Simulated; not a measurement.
Values for one crystal, relaxed and computed with an electronic-structure code at the PBEsol level (PAW); other levels are named.

| Item | Result |
|---|---|
| Volume per atom | 10.26 Å³ |
| Electronic character | metallic (no gap) |
| Bulk modulus (Birch–Murnaghan fit) | 358 GPa |
| Zone-centre stability | no imaginary mode at Γ |
| Formation energy from the elements (no fitted shifts) | -0.42 eV/atom |
| Highest zone-centre frequency | 674 cm⁻¹ |
| Gap with spin–orbit coupling | none (metallic) |

**Question.** Which of these materials gives this?
(A) AlBW, Cmcm (Al on 4c, B on 4c, W on 4c)
(B) BW, Cmcm (B on 4c, W on 4c)
(C) BAs, rock salt
(D) Si2W, P6_222 (Si on 6j, W on 3d)

**Answer.** B, BW, Cmcm (B on 4c, W on 4c)

The first step of the workflow began from a Materials Project structure, measured or hypothetical; the Crystallography Open Database copy checked does not list it. COD files the formula under space group No. 141. Whether it is the stable phase at ambient conditions was not checked. Symmetry was held in the PBEsol relaxation. The run is not spin-polarised. As this level gives no gap, phonon frequencies hold no LO–TO term and depend on the k-mesh and smearing (Fermi–Dirac, 0.1 eV here). The references are the lowest solids computed at this level, not always the standard phases. Spin–orbit coupling is left out wherever it is not named.

Potentials: the later of the program's two PAW sets.
